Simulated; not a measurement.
Monolayer Y$_{2}$CF$_{2}$ (M2XT2 MXene (fcc sites)-type, P-3m1 in the vacuum cell, 5 atoms) under equal strain ε along x and y, atoms relaxed, DFT-PBE with PAW potentials. Strained cells keep size and symmetry, so buckling is not allowed; words on stability below refer to the unstrained layer.

| ε (%) | tension xx (N/m) | gap on the k-mesh (eV) |
|---|---|---|
| -4 | -8.37 | 0.80 |
| -2 | -3.91 | 0.99 |
| 0 | 0.00 | 1.14 |
| 2 | 3.37 | 1.27 |
| 4 | ? | ? |

### Question
Fit the shown tensions and predict the withheld one.

### Answer
A parabola gives σ = 0.00 + 182.0ε + (-681)ε² N/m, whose slope estimates C11 + C12. At ε = 0.04 that is 6.19 N/m. The run itself gave 6.26 N/m.

### Question
Do the same for the gap, with a straight line.

### Answer
E_g = 1.13 + (7.80)ε eV gives 1.44 eV. The run gave 1.38 eV, so a line does not hold over the range.

The layer was typed in or built on a layer type; whether it exists free-standing was not checked. The cell was relaxed with PBE under the symmetry of its start; its stability against distortions is not shown here. The run is not spin-polarised. Scalar-relativistic: spin–orbit coupling is off unless named, which matters more the heavier the elements.

Potentials: the later of the program's two PAW sets.
